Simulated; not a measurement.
**ErZn and its competing phases**

Computed with DFT PBE, scalar-relativistic, plane waves, PAW, and for the lanthanide a 4f-in-core norm-conserving potential. Settings: cutoff 770 eV, Γ-centred meshes spaced at most about 0.3 Å⁻¹, and about 0.25 Å⁻¹ or finer for metals (2π included), Gaussian smearing. No spin polarisation.

Formation energies are uncorrected and refer to the elements' standard structures at the same level.

All energies are static (0 K, no zero-point motion).

The competitors are the elements and 7 reference phases of this chemical system (from databases or known types: Er2Zn17, Er6Zn23, ErZn, ErZn12, ErZn2, ErZn3, ErZn5), relaxed at the same level; other known phases may be missing.

The candidate was reached from: GdBi type (Fm-3m).

Space group Fm-3m (No. 225). a = 5.849 Å, b = 5.849 Å, c = 5.849 Å, α = 90.00°, β = 90.00°, γ = 90.00°
```
atom  site  symmetry       x       y       z
  Er    4a      m-3m  0.0000  0.0000  0.0000
  Zn    4b      m-3m  0.5000  0.0000  0.0000
```

Task: Where does it stand against these competitors?

Result: Not the lowest form: another structure of the same formula lies lower. Its formation energy is -0.059 eV/atom. The lowest competing phase at this composition is this:

```
phase      space group             source  share of atoms  ΔE_f (eV/atom)
 ErZn  Pm-3m (No. 221)  Materials Project          1.0000          -0.372
```

The candidate lies 0.31 eV/atom above this phase. The candidate matches no cell in the subsets of the Crystallography Open Database and the Materials Project at hand. The margin is far too high for a likely synthesis. It has the rock salt type.

The lanthanide is trivalent by construction, without f bands, f moments or other valences. The reference runs of the other elements, and any phases without the lanthanide, used 420 eV, which shifts energies against them by under 10 meV/atom. The lanthanide's reference is the lowest of its hcp, dhcp and fcc cells.
